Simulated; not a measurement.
Input file for the program:

Input:
```yaml
crystal:
  lattice:
    - [-1.6486691481, 1.6486691481, 4.0921118585]
    - [1.6486691481, -1.6486691481, 4.0921118585]
    - [1.6486691481, 1.6486691481, -4.0921118585]
  atoms:
    - { symbol: Ge, position: [0.6621420841, 0.6621420841, 0.0] }
    - { symbol: Ge, position: [0.3378579159, 0.3378579159, 0.0] }
    - { symbol: Mo, position: [0.0, 0.0, 0.0] }
kpoints:
  mp_grid: { grid: [17, 17, 17] }
  band_path:
    path:
      - [[0.0, 0.0, 0.0], [0.0, 0.0, 0.5], [0.25, 0.25, 0.25], [0.0, 0.5, 0.0], [0.0, 0.0, 0.0], [0.5, 0.5, -0.5], [0.2905799995, 0.7094200005, -0.2905799995]]  # Γ-X-P-N-Γ-M-S
      - [[-0.2905799995, 0.2905799995, 0.2905799995], [0.0, 0.0, 0.0]]  # S_0-Γ
      - [[0.0, 0.0, 0.5], [-0.081159999, 0.081159999, 0.5]]  # X-R
      - [[0.5, 0.5, -0.081159999], [0.5, 0.5, -0.5]]  # G-M
    npoints: 12
basis: { xc_grid: 2 }
hamiltonian:
  xc: pbesol
  pseudopotentials: { kind: paw }
scf:
  n_extra_bands: 8
  convergence: { dr2_threshold: 0.0000000001 }
  occupations: { method: gaussian, width: 0.05 }
checkpoint: { write: metal.run }
output:
  forces: true
  stress: true
  eigenvalues: true
  cutoff_correction: 700 eV
  dos:
    e_range: [-15.0, 12.0]
    de: 0.05
    nscf_kmesh: { grid: [26, 26, 26] }
    projected: { site_lists: { cell: [Ge, Mo] } }
```

Output (shortened):

```
basis.fft_grid_basis auto: the FFT boxes are laid along the combinations [[1, 0, 1], [0, 1, 1], [0, 0, 1]] of the cell's own vectors, 3.297, 3.297 and 4.710 Å …
Pseudopotential: Ge, paw, valence charge 14
Pseudopotential: Mo, paw, valence charge 14
Functional definition: PBEsol
Crystal: 3 atoms, lattice volume = 44.491 Å³
Basis set: ecut = 420 eV, 865 PW (Γ), FFT grids on a1+a3, a2+a3, a3, exchange–correlation on 48×48×64 points (8 copies of the dense FFT grid, shifted against one another)
Bands: 29, of which v1, the nominal top of the filled ones, is band 21 counted from 1 (20 counted from 0)
Symmetry: 16 space group operations
Space group: I4/mmm (ITA 139), of the structure as read, at distance tolerance 3.5e-5 Å
k-points: 405 of 4913
SCF iter   1: F=—  HF=-13405.188847 eV  |F-HF|=—  |Δ(HF+E_count)|=         —  Δρ=4.54e-3  dr2=6.26e-3  ethr=1.77e-3  ⟨swp⟩=5.8  Hψ=50835  notcnv=0  defer=245
preconditioner: auto → Kerker (q_TF=auto, 2.702 Å⁻¹)
SCF iter   2: F=—  HF=-13405.187786 eV  |F-HF|=—  |Δ(HF+E_count)|=   1.06e-3  Δρ=2.39e-3  dr2=1.85e-3  ethr=1.49e-5  ⟨swp⟩=2.0  Hψ=20385  notcnv=0  defer=436
SCF iter   3: F=—  HF=-13405.187564 eV  |F-HF|=—  |Δ(HF+E_count)|=   2.22e-4  Δρ=7.85e-4  dr2=1.77e-4  ethr=4.41e-6  ⟨swp⟩=1.8  Hψ=11872  notcnv=0  defer=436
SCF iter   4: F=—  HF=-13405.187528 eV  |F-HF|=—  |Δ(HF+E_count)|=   3.66e-5  Δρ=1.74e-4  dr2=1.01e-5  ethr=4.22e-7  ⟨swp⟩=2.4  Hψ=18384  notcnv=0  defer=436
SCF iter   5: F=—  HF=-13405.187516 eV  |F-HF|=—  |Δ(HF+E_count)|=   1.18e-5  Δρ=3.05e-5  dr2=4.33e-7  ethr=2.40e-8  ⟨swp⟩=2.5  Hψ=16780  notcnv=0  defer=436
SCF iter   6: F=—  HF=-13405.187517 eV  |F-HF|=—  |Δ(HF+E_count)|=   7.34e-7  Δρ=5.77e-6  dr2=1.07e-8  ethr=1.03e-9  ⟨swp⟩=2.6  Hψ=17711  notcnv=0  defer=436
SCF iter   7: F=—  HF=-13405.187517 eV  |F-HF|=—  |Δ(HF+E_count)|=   2.40e-9  Δρ=1.10e-6  dr2=3.64e-10  ethr=2.55e-11  ⟨swp⟩=2.0  Hψ=19118  notcnv=0  defer=436
SCF iter   8: F=-13405.187517 eV  HF=-13405.187517 eV  |F-HF|=1.82e-11  |Δ(HF+E_count)|=  2.55e-11  Δρ=2.22e-7  dr2=2.10e-11  ethr=1.00e-12  ⟨swp⟩=7.6  Hψ=42846  notcnv=0
SCF 1 converged in 8 iterations: F = -13405.187517 eV  dr2 = 2.10e-11
NSCF: frozen V_eff on 112 k-points
NSCF: frozen V_eff on 1330 k-points
SCF converged after 8 iterations
Free energy (F): -13405.187517 eV
Harris-Foulkes:  -13405.187517 eV  (|F-HF|=1.82e-11)
Internal energy: -13405.186782 eV  (E = F + TS)
E sigma→0 (E₀):  -13405.187150 eV
Entropy (-TS):   -0.000734 eV (-0.245 meV/atom)
Estimated correction to a cutoff of 700 eV: -0.003519 eV
Fermi energy:    17.182930 eV
--- Per-component energies (eV) ---
  E_band       = -167.289764
  E_kinetic    = 669.892394
  E_local      = -4624.956052  (includes V_loc(G=0)·N_el)
  E_nonlocal   = 986.638092
  E_hartree    = 1968.317822
  E_xc         = -335.623207
  E_vxc        = -362.334841  (∫ρ·V_xc dr)
  E_paw        = -7103.190735  (= ΣΔE_a)
  E_vpaw       = -773.165800  (= ΣTr[D̂ρ^β])
  E_aug_tail   = 0.000776  (compensation charges beyond the density's cutoff)
  E_ewald      = -4968.311043
  E_core_change = 2.045172  (= ΣΔE_core)
  E_smearing   = -0.000734  (= −TS)
  E_closure    = 0.000000  (closes the sum)
  Σ components = -13405.187517   (vs F -13405.187517, Δ=0.00e0)
  [band-id]    e_kinetic+e_local+e_nonlocal+2·e_hartree+e_vxc+e_vpaw+e_augmentation_tail = -167.289789   (vs E_band -167.289764, Δ=-2.56e-5)
--- Forces (eV/Å), atoms counted from 1 ---
  atom   1  Ge     0.00000000     0.00000000     0.00020663
  atom   2  Ge     0.00000000     0.00000000    -0.00020663
  atom   3  Mo     0.00000000     0.00000000     0.00000000
  max |Σ_I F_I| component: 5.55e-17 eV/Å
--- Stress (GPa, compression-positive) ---
        0.001307       0.000000       0.000000
        0.000000       0.001307       0.000000
        0.000000       0.000000       0.001189
  P = ⅓ Tr σ = 0.0013 GPa (0.013 kbar)
--- Band table (eV; the first three rows and the last of 405) ---
  k-point 0: bands = ["-43.5442", "-17.6969", "-17.6464", "-17.6464", "-7.4772", "-7.4772", "-7.4524", "-7.4299", "-7.4299", "-7.3953", "-7.3843", "-7.3831", "-7.3831", "-7.3368", "3.5316", "11.1753", "12.5034", "14.5007", "14.8450", "14.8450", "17.6292", …
  k-point 1: bands = ["-43.5434", "-17.6955", "-17.6526", "-17.6519", "-7.4782", "-7.4747", "-7.4537", "-7.4318", "-7.4296", "-7.3926", "-7.3901", "-7.3849", "-7.3766", "-7.3358", "3.6338", "11.2674", "12.2977", "14.5237", "14.6344", "15.1437", "17.2793", …
  k-point 2: bands = ["-43.5410", "-17.6917", "-17.6700", "-17.6675", "-7.4839", "-7.4681", "-7.4549", "-7.4362", "-7.4281", "-7.3947", "-7.3892", "-7.3865", "-7.3698", "-7.3324", "3.9357", "11.5192", "11.8940", "14.0968", "14.5976", "15.7489", "16.4011", …
  k-point 404: bands = ["-43.5435", "-17.7080", "-17.6527", "-17.6458", "-7.5368", "-7.4875", "-7.4756", "-7.4721", "-7.4697", "-7.3750", "-7.3443", "-7.3443", "-7.3412", "-7.3216", "5.3015", "6.7904", "14.2054", "15.4355", "16.5839", "16.6162", "16.6854", …
```

Cost: roughly 40 core-seconds on shared cores.

The first step of the workflow began from a Materials Project structure, measured or hypothetical; the Crystallography Open Database copy checked does not list it. COD files the formula under space group No. 62, so this cell is another polymorph or a model. Whether it is the stable phase at ambient conditions was not checked. The PBEsol relaxation kept the symmetry of its start; of distortions, only those at the zone centre were tested. The run is not spin-polarised. Spin–orbit coupling is left out wherever it is not named.

Potentials: the later of the program's two PAW sets.

The program is a plane-wave DFT code.
